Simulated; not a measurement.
The cell whose phonons are given is a generated cell of Pd: the first start was made by placing the elements on the sites of a structure type, and the end was not matched to a known phase here, so it may be hypothetical. Known forms of Pd include space group No. 225.

Phonons of a relaxed structure of Pd by density-functional perturbation theory (low response-accuracy setting, no LO–TO term) at Γ and zone-boundary points with q components 0 or ½ of the primitive reciprocal vectors. Method: r2SCAN (plane waves to 500 eV, PAW, scalar-relativistic). Γ-centred k-mesh 22×22×22, Fermi–Dirac smearing 0.05 eV. The values are rounded to 5 cm⁻¹; in metals and narrow-gap cells they move by 10 % and more with mesh and smearing.

```xyz
1
Lattice="-1.5549 1.5549 1.5549 1.5549 -1.5549 1.5549 1.5549 1.5549 -1.5549" Properties=species:S:1:pos:R:3 pbc="T T T"
Pd     0.0000     0.0000     0.0000
```

Space group Im-3m (No. 229), bcc (W type).

**Question.** Are there soft modes? Where, and how strong?

**Answer.** No instability shows at these points (nothing beyond 15i cm⁻¹, the threshold used here), but the lowest mode at N is very soft, near enough to zero that mesh and smearing could change its sign. Other wavevectors were not sampled, so this does not prove stability.

**Question.** Give the phonon wavenumbers.

**Answer.** 
```json
[
 {"q": "Γ", "wavenumbers (cm⁻¹; i marks imaginary)": "0 (×3)"},
 {"q": "N (½, 0, 0)", "wavenumbers (cm⁻¹; i marks imaginary)": "20, 150, 220"},
 {"q": "H (½, ½, ½)", "wavenumbers (cm⁻¹; i marks imaginary)": "195 (×3)"}
]
```

The phonons were computed without spin polarisation, so they don't show whether this cell would be magnetic at this level.
